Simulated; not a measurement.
Ir:
```
Ir
1.0
    2.56253     0.00000     0.00000
   -1.28126     2.21921     0.00000
    0.00000     0.00000    26.00000
Ir
1
Direct
  0.00000   0.00000   0.50000
```
The run is spin-polarised; directions of the spins, atom by atom: ↑.
Free-standing layer in the xy plane with vacuum along z and no interaction between images.

In-plane strain on the PBE-relaxed layer, atoms relaxed; PBE (plane waves, PAW). Strained cells keep one atom and the layer's mirror plane, so buckling under compression is not allowed; words on stability below refer to the unstrained layer.

```tsv
strain x / y (%)	ΔE (meV/atom)	tension xx (N/m)	tension yy (N/m)	work function (eV)
-4 / -4	189.7	-15.13	-15.13	6.34
-2 / -2	43.5	-6.52	-6.52	6.35
-1 / 0	3.0	-1.74	-1.18	6.35
0 / 0	0.0	0.00	0.00	6.34
1 / 0	___	___	___	___
2 / 2	36.6	4.84	4.84	6.29
4 / 4	___	___	___	___
```

Task: Some entries are withheld; supply them.

Result: 
- 4 / 4, ΔE (meV/atom): 134.2
- 4 / 4, tension xx (N/m): 8.28
- 4 / 4, tension yy (N/m): 8.28
- 4 / 4, work function (eV): 6.21
- 1 / 0, ΔE (meV/atom): 2.9
- 1 / 0, tension xx (N/m): 1.63
- 1 / 0, tension yy (N/m): 1.08
- 1 / 0, work function (eV): 6.33

Space group P6/mmm (flat triangular-type). The layer was typed in or built on a layer type; whether it exists free-standing was not checked. It is flat by the symmetry kept. Symmetry was held in the PBE relaxation; whether a distortion lowers the energy is not shown. Magnetic state: unstrained, ferromagnetic, the only order run, not a proven ground state. The moment changes with strain: about 0.15 μB at -2 / -2, 0.32 μB unstrained and 0.73 μB at 4 / 4, while the -4 / -4 cell ended without a moment. The cell computed holds one magnetic atom, so no antiferromagnetic order was within reach. Scalar-relativistic: spin–orbit coupling is off unless named, which matters more the heavier the elements.

Potentials: the later of the program's two PAW sets.
